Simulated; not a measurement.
Data:

InP:
Space group F-43m (No. 216); a = b = c = 5.959 Å, α = β = γ = 90.00°

| atom | site | symmetry | x | y | z |
|---|---|---|---|---|---|
| P | 4c | -43m | 0.2500 | 0.2500 | 0.2500 |
| In | 4a | -43m | 0.0000 | 0.0000 | 0.0000 |
(The calculation used a cell of 2 atoms; values per cell refer to that cell.)

This is the PBE-relaxed structure.

### Question
All from plane-wave PAW PBE, unless another level is named. Estimate the Bader charges.

### Answer
P -0.88, In +0.88 e.

The cell was relaxed with PBE under the symmetry of its start; of distortions, only those at the zone centre were tested.

Potentials: the later of the program's two PAW sets.
